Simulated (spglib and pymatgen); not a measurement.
**CeB6 in Pm-3m**

Space group Pm-3m (No. 221); a = 4.128 Å, b = 4.128 Å, c = 4.128 Å, α = 90.00°, β = 90.00°, γ = 90.00°

| atom | site | symmetry | x | y | z |
|---|---|---|---|---|---|
| Ce | 1b | m-3m | 0.5000 | 0.5000 | 0.5000 |
| B | 6e | 4m.m | 0.0000 | 0.0000 | 0.3007 |

### Question
Do the factor-group analysis of the Γ-point phonons.

### Answer
Point group m-3m, 7 atoms in the primitive cell, 21 modes. Γ = A1g + Eg + T1g + T2g + 3T1u + T2u. Acoustic: T1u. IR active: 2T1u. Raman active: A1g + Eg + T2g. Silent: T1g + T2u. (Labels as in phonopy's character tables, standard setting.)

### Question
State what symmetry allows for the dielectric, piezoelectric and elastic tensors.

### Answer
| Item | Value |
|---|---|
| Point group | m-3m |
| Centre of inversion | yes |
| Chiral (Sohncke) group | no |
| Spontaneous polarisation | forbidden |
| Dielectric tensor | 1 independent; non-zero ε11, ε22, ε33 |
| Piezoelectric tensor | all zero |
| Elastic tensor | 3 independent; non-zero C11, C12, C13, C22, C23, C33, C44, C55, C66 |

(Cartesian frame: a along x, b in the xy plane; Voigt indices.)

The structure is the DFT-relaxed one (GGA, GGA+U or r2SCAN) of Materials Project entry mp-21343. Analysis: spglib and pymatgen, 0.01 Å.
